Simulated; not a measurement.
# Property card for BaTiO₃

BaTiO3:
```
CELL_PARAMETERS angstrom
      2.86318     1.65306     2.35632
     -2.86318     1.65306     2.35632
      0.00000    -3.30612     2.35632
ATOMIC_POSITIONS crystal
  Ba 0.99564 0.99564 0.99564
  Ti 0.48142 0.48142 0.48142
  O  0.51220 0.51220 0.02284
  O  0.02284 0.51220 0.51220
  O  0.51220 0.02284 0.51220
```

Space group R3m (No. 160); conventional cell a = 5.7264 Å, b = 5.7264 Å, c = 7.0690 Å, α = 90.00°, β = 90.00°, γ = 120.00°.

Method: the unnamed program at the PBE level (PAW). Structure relaxed to zero pressure with the same functional. Other levels are named where they apply.

**Cell and energy**

```json
{
 "volume_per_atom": "13.38 Å³",
 "density": "5.79 g/cm³",
 "Formation energy from the elements (no fitted shifts)": "-3.09 eV/atom"
}
```

**Electronic structure**

```json
{
  "band_gap": "2.62 eV (indirect)",
  "valence_band_maximum": "at T",
  "conduction_band_minimum": "off the standard path, at k = (-0.089, 0.021, 0.021) in fractions of the reciprocal vectors",
  "smallest_direct_gap_on_the_standard_path": "3.06 eV",
  "electron_effective_mass": "1.2, 2.0, 2.3 mₑ (principal values)",
  "hole_effective_mass": "1.3, 1.3, 2.5 mₑ (principal values)"
}
```

**Mechanics**

```json
{
 "Bulk modulus (Birch–Murnaghan fit)": "95.1 GPa",
 "Pressure derivative B′": "7.3"
}
```

This is a known low-temperature phase of the composition, computed here at zero pressure and temperature. The cell was relaxed with PBE under the symmetry of its start; whether a distortion lowers the energy is not shown. The run is not spin-polarised. The references are the lowest solids computed at this level, not always the standard phases (solids in place of the gases). Scalar-relativistic: spin–orbit coupling is off unless named, which matters more the heavier the elements.

Potentials: the later of the program's two PAW sets.
